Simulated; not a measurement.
Ag:
```
Ag
1.0
    1.40764     0.81270     7.00071
   -1.40764     0.81270     7.00071
    0.00000    -1.62540     7.00071
Ag
3
Direct
  0.00000   0.00000   0.00000
  0.77769   0.77769   0.77769
  0.22231   0.22231   0.22231
```

Relaxed with LDA. Special points in fractions of this cell's reciprocal vectors: Γ (0.000, 0.000, 0.000); T (0.500, 0.500, 0.500); H2 (0.824, 0.176, 0.500); H0 (0.500, -0.176, 0.176); L (0.500, 0.000, 0.000); S0 (0.338, -0.338, 0.000); S2 (0.662, 0.000, 0.338); F (0.500, 0.000, 0.500).

**Question.** List the band energies nearest the Fermi level at these points for DFT-LDA with PAW potentials.

**Answer.** In eV from the Fermi level; about four levels below and three above (degenerate sets whole), none deeper than 8.9 eV; points with the same levels are listed once.

```tsv
k	below	above
Γ	-3.41 -3.41 -3.28 -3.28	7.95 7.98 15.57
T	-3.77 -3.77 -3.11 -3.11 -0.83	3.59 14.03 14.17
H2	-3.65 -3.25 -3.24 -3.12	3.52 3.53 3.65
L	-2.90 -2.86 -2.85 -0.25	1.07 1.32 5.19
S0	-3.66 -3.28 -3.17 -3.15	3.45 3.52 3.61
F	-2.90 -2.90 -2.82 -0.03	0.46 1.58 4.39
```

Space group R-3m (9R (Sm type)). The workflow started from a Materials Project entry (that database holds measured and hypothetical structures alike); the Crystallography Open Database copy checked does not list it. It is not the phase usual at ambient conditions (space group No. 225). The LDA relaxation kept the symmetry of its start; whether a distortion lowers the energy is not shown. The run is not spin-polarised. Spin–orbit coupling is left out wherever it is not named.

Potentials: the later of the program's two PAW sets.
